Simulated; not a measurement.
Given:

NiC:
```
CELL_PARAMETERS angstrom
      0.00000     2.01004     2.01004
      2.01004     0.00000     2.01004
      2.01004     2.01004     0.00000
ATOMIC_POSITIONS crystal
  Ni 0.00000 0.00000 0.00000
  C  0.50000 0.50000 0.50000
```

This is the PBEsol-relaxed structure.

All from the unnamed program at the PBEsol level (PAW), unless another level is named. Predict the electronic character.

metallic (no gap).

Predict the formation energy from the elements (no fitted shifts).

1.02 eV/atom.

Next, the density of states at the Fermi level?

0.60 states/eV per atom (mean over ±0.08 eV).

Space group Fm-3m (rock salt). The start of the workflow was typed in or built on a structure type; neither database checked (COD, Materials Project) lists it. Its standing as an ambient phase is unchecked. The PBEsol relaxation kept the symmetry of its start; whether a distortion lowers the energy is not shown. The workflow began spin-polarised and lost its moments. Its formation energy is positive at this level, so the cell may be metastable or incomplete. The references are the lowest solids computed at this level, not always the standard phases.

Potentials: the earlier of the program's two PAW sets. The files were generated under PBE; for other functionals the program regenerates the frozen cores, and for LDA and PBEsol the local potential too.
